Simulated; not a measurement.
Input:

KCl:
```
KCl
1.0
    0.00000     3.19081     3.19081
    3.19081     0.00000     3.19081
    3.19081     3.19081     0.00000
K Cl
1 1
Direct
  0.00000   0.00000   0.00000
  0.50000   0.50000   0.50000
```

This is the PBE-relaxed structure.

All from PBE in a plane-wave PAW code, unless another level is named. Estimate the static dielectric constant ε0 (ions relaxed, cell fixed).

5.59.

Next, the Bader charges?

K +0.85, Cl -0.85 e.

Space group Fm-3m (rock salt). Symmetry was held in the PBE relaxation; phonons on a q-mesh show no instability.

Potentials: the later of the program's two PAW sets.
